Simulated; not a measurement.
### Question
Ce (fcc (Cu type), Fm-3m) is relaxed with DFT-PBE+D3(BJ) with PAW potentials. What lattice parameters of the conventional cell result?

### Answer
a = 4.592 Å.

Its a lies over 2 % below tabulated measurements, which for a 4f metal can also mean another valence state (as α- against γ-cerium).

Symmetry was held in the PBE+D3(BJ) relaxation. The workflow began spin-polarised and lost its moments. The volume lies over 15 % below that of the usual cell of this phase: another minimum, or an error of the functional. The 4f shell is in the valence. No Hubbard U is applied. The pairwise dispersion correction was not fitted to metals. Scalar-relativistic: spin–orbit coupling is off unless named, which matters more the heavier the elements.

Potentials: the later of the program's two PAW sets.
